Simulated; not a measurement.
**Is this Ti₂H₃ stable against decomposition?**

These are results of an electronic-structure code, DFT PBE, scalar-relativistic, plane waves, PAW, not measurements. All cells share a 420 eV cutoff and Γ-centred k meshes spaced at most about 0.3 Å⁻¹ (about 0.25 or finer for metals, 2π included). No spin polarisation.

Formation energies are uncorrected and refer to the elements' standard structures at the same level (H₂ as a molecule).

These are static total energies at zero pressure. With hydrogen, zero-point motion can shift formation energies by some tens of meV/atom.

The competitors are the elements and 5 reference phases of this chemical system (from databases or known types: Ti2H3, Ti4H5, Ti4H7, TiH, TiH2), relaxed at the same level; other known phases may be missing.

The candidate was reached from: random cell.

```cif
data_structure
_symmetry_space_group_name_H-M 'Cmmm'
_symmetry_Int_Tables_number 65
_cell_length_a 4.6628
_cell_length_b 9.0211
_cell_length_c 2.6740
_cell_angle_alpha 90.000
_cell_angle_beta 90.000
_cell_angle_gamma 90.000
_cell_volume 112.48
loop_
_atom_site_label
_atom_site_type_symbol
_atom_site_symmetry_multiplicity
_atom_site_Wyckoff_symbol
_atom_site_fract_x
_atom_site_fract_y
_atom_site_fract_z
_atom_site_occupancy
Ti1 Ti 4 j 0.00000 0.29767 0.50000 1
H1 H 4 i 0.00000 0.14733 0.00000 1
H2 H 2 c 0.50000 0.00000 0.50000 1
```

Problem. Is it stable, and against what?

Solution. Not stable. Its formation energy is 0.306 eV/atom. The lowest competing mixture at this composition is this:

| phase | space group | source | share of atoms | ΔE_f (eV/atom) |
| --- | --- | --- | --- | --- |
| Ti | - | element | 0.1000 | -0.0055 |
| TiH2 | I4/mmm (No. 139) | Materials Project | 0.9000 | -0.494 |

The lowest database cell of Ti (-0.0055) lies slightly below the reference, hence the non-zero entry.

The mixture lies at -0.445 eV/atom, and the candidate lies 0.75 eV/atom above it. The candidate matches no cell in the subsets of the Crystallography Open Database and the Materials Project at hand. A phase this far over the hull is unlikely to be made.
